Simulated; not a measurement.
A starting guess for SnMo2C:

```yaml
crystal:
  lattice:
    - [3.08038, 0.00000, 0.00000]
    - [-1.54019, 2.66769, 0.00000]
    - [0.00000, 0.00000, 13.80785]
  atoms:
    - { symbol: Sn, position: [0.33333, 0.66667, 0.75000] }
    - { symbol: Sn, position: [0.66667, 0.33333, 0.25000] }
    - { symbol: Mo, position: [0.33333, 0.66667, 0.08600] }
    - { symbol: Mo, position: [0.66667, 0.33333, 0.58600] }
    - { symbol: Mo, position: [0.66667, 0.33333, 0.91400] }
    - { symbol: Mo, position: [0.33333, 0.66667, 0.41400] }
    - { symbol: C, position: [0.00000, 0.00000, 0.00000] }
    - { symbol: C, position: [0.00000, 0.00000, 0.50000] }
```

**Question.** What pressure and largest force component does PBEsol in a plane-wave PAW code find here?

**Answer.** -0.3 GPa and 1.36 eV/Å.

**Question.** Cell and atoms are relaxed under the start's symmetry. What changes?

**Answer.** The volume grows by 1.6 % and the energy changes by -34 meV/atom; space group P6_3/mmc. Structure at the end of this first relaxation, on a coarse k-mesh:
```yaml
crystal:
  lattice:
    - [3.15149, 0.00000, 0.00000]
    - [-1.57574, 2.72927, 0.00000]
    - [0.00000, 0.00000, 13.40560]
  atoms:
    - { symbol: Sn, position: [0.33333, 0.66667, 0.75000] }
    - { symbol: Sn, position: [0.66667, 0.33333, 0.25000] }
    - { symbol: Mo, position: [0.33333, 0.66667, 0.08143] }
    - { symbol: Mo, position: [0.66667, 0.33333, 0.58143] }
    - { symbol: Mo, position: [0.66667, 0.33333, 0.91857] }
    - { symbol: Mo, position: [0.33333, 0.66667, 0.41857] }
    - { symbol: C, position: [0.00000, 0.00000, 0.00000] }
    - { symbol: C, position: [0.00000, 0.00000, 0.50000] }
```

The start of the workflow was typed in or built on a structure type; neither database checked (COD, Materials Project) lists it. Whether it is the stable phase at ambient conditions was not checked. The PBEsol relaxation kept the symmetry of its start; whether a distortion lowers the energy is not shown. The run is not spin-polarised. Scalar-relativistic: spin–orbit coupling is off unless named, which matters more the heavier the elements.

Potentials: the earlier of the program's two PAW sets. The files were generated under PBE; for other functionals the program regenerates the frozen cores, and for LDA and PBEsol the local potential too.
